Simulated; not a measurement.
Sb2TeO2 in space group P-3m1 (No. 164; Sb on 2d, Te on 1b, O on 2d), DFT-PBEsol with PAW potentials, all energies at zero smearing, with the estimated change up to a 700 eV cutoff added, with one set of potentials and settings (totals compare only within such a set). Cell of 5 atoms (2 Sb, 1 Te, 2 O): -20838.097 eV.

```csv
element,reference phase,E (eV/atom)
Sb,"R-3m, 2 atoms in the cell",-6408.1643
Te,"P3_121, 3 atoms in the cell",-6901.6024
O,"C2/m, 4 atoms in the cell, spin-polarised",-558.3609
```

Formation energy per atom, worked out: (-20838.097 − 2×(-6408.1643) − 1×(-6901.6024) − 2×(-558.3609))/5 = -0.689 eV/atom (-66 kJ per mol of atoms), at 0 K, without zero-point energy or fitted corrections.

The start of the workflow was typed in or built on a structure type; neither database checked (COD, Materials Project) lists it. Its standing as an ambient phase is unchecked. Symmetry was held in the PBEsol relaxation; its stability against distortions is not shown here. The volume moved by 21 % from the start of the relaxation. The references are the lowest solids computed at this level, not always the standard phases (solids in place of the gases). Scalar-relativistic: spin–orbit coupling is off unless named, which matters more the heavier the elements.

Potentials: the earlier of the program's two PAW sets. The files were generated under PBE; for other functionals the program regenerates the frozen cores, and for LDA and PBEsol the local potential too.
